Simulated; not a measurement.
Monolayer Ni (flat triangular-type, P6/mmm in the vacuum cell, 1 atoms) under equal strain ε along x and y, atoms relaxed, r²SCAN+D4 in a plane-wave PAW code. Strained cells keep size and symmetry, so buckling is not allowed; words on stability below refer to the unstrained layer.

```csv
ε (%),tension xx (N/m)
-4,-8.15
-2,-3.59
0,-0.01
2,?
4,2.92
```

Fit the shown tensions and predict the withheld one.

A parabola gives σ = -0.08 + 139.0ε + (-1591)ε² N/m, whose slope estimates C11 + C12. At ε = 0.02 that is 2.06 N/m. The run itself gave 2.75 N/m.

The layer was typed in or built on a layer type; whether it exists free-standing was not checked. It is flat by the symmetry kept. Symmetry was held in the r²SCAN+D4 relaxation; its stability against distortions is not shown here. Magnetic state: ferromagnetic, chosen from 2 collinear starts compared on coarse meshes (ties went to the first, and starts can fall back to one state), not a proven ground state. Other orbital occupations within this spin state were not tried. The pairwise dispersion correction was not fitted to metals.

Potentials: the later of the program's two PAW sets.
